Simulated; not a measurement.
Property card for Co

Co:
```yaml
crystal:
  lattice:
    - [2.34045, 0.00000, 0.00000]
    - [0.00000, 2.34045, 0.00000]
    - [0.00000, 0.00000, 2.34045]
  atoms:
    - { symbol: Co, position: [0.00000, 0.00000, 0.00000], spin: 1.9 }
```

Space group Pm-3m (No. 221), simple cubic; conventional cell a = b = c = 2.340 Å, α = β = γ = 90.00°.

Method: the unnamed program at the PBE level (PAW). Geometry: relaxed at this level of theory. Other levels are named where they apply.

**Cell and energy**

- Volume per atom = 12.82 Å³
- Density = 7.63 g/cm³

**Electronic structure**

* **Electronic character**: metallic (no gap)
* **Density of states at the Fermi level**: 1.5 states/eV per atom (mean over ±0.08 eV)

**Magnetism**

- Magnetic order = ferromagnetic
- Net moment = 1.89 μB per atom

**Mechanics**

* **Bulk modulus (Birch–Murnaghan fit)**: 140 GPa
* **Pressure derivative B′**: 3.5

A made-up cell: these elements were put on the sites of a structure type; neither database checked (COD, Materials Project) lists it. It is not the phase usual at ambient conditions (space group No. 194). The cell was relaxed with PBE under the symmetry of its start; its stability against distortions is not shown here. Magnetic state: ferromagnetic, chosen from 3 collinear starts compared on coarse meshes (ties went to the first, and starts can fall back to one state), not a proven ground state.

Potentials: the later of the program's two PAW sets.
